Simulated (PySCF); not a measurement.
# I2Sb+ (SMILES [I][Sb+][I]): values from several kinds of calculation

**Molecular properties.** Highest occupied level: -13.86 eV (CAM-B3LYP/def2-TZVPD, PySCF) [1]. Highest occupied level: -13.77 eV (M06-2X/def2-TZVPD, PySCF) [1]. Highest occupied level: -11.58 eV (PBE/def2-TZVPD, PySCF) [1]. Mean static polarisability: 105 bohr³ (CAM-B3LYP/def2-TZVPD, PySCF) [1]. Mean static polarisability: 104 bohr³ (M06-2X/def2-TZVPD, PySCF) [1]. Mean static polarisability: 108 bohr³ (PBE/def2-TZVPD, PySCF) [1]. Orbital gap: 5.25 eV (CAM-B3LYP/def2-TZVPD, PySCF) [1]. Orbital gap: 5.14 eV (M06-2X/def2-TZVPD, PySCF) [1]. Orbital gap: 1.61 eV (PBE/def2-TZVPD, PySCF) [1].

[1] gas phase, geometry PBE0-D3(BJ)/def2-SVP.

Each value carries the errors of the level beside it; levels differ from row to row.
